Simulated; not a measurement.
According to DFT-PBEsol with PAW potentials, ScS in the rock salt structure (Fm-3m) relaxes to a = 5.147 Å. Sc has 6 nearest neighbours from 2.57 Å (octahedral); S has 6 nearest neighbours from 2.57 Å (octahedral). Against the elements it lies at -2.01 eV/atom, with no fitted shifts.

Electronic character: metallic (no gap).

An equation-of-state fit gives a bulk modulus of 110 GPa. The relaxed-ion elastic constants in GPa are C11 = 269, C12 = 30.4, C44 = 35.9. The elastic constants imply a Debye temperature near 513 K. Bader charges are Sc +1.53, S -1.53 e.

The workflow started from an entry of the Crystallography Open Database (COD). Whether it is the stable phase at ambient conditions was not checked. The PBEsol relaxation kept the symmetry of its start; whether a distortion lowers the energy is not shown. No spin polarisation was allowed. With an odd number of electrons in the cell and no spin polarisation, the count alone makes it a metal. As this level gives no gap, shear constants depend on the k-mesh and smearing (Fermi–Dirac, 0.1 eV here). The references are the lowest solids computed at this level, not always the standard phases.

Potentials: the later of the program's two PAW sets.
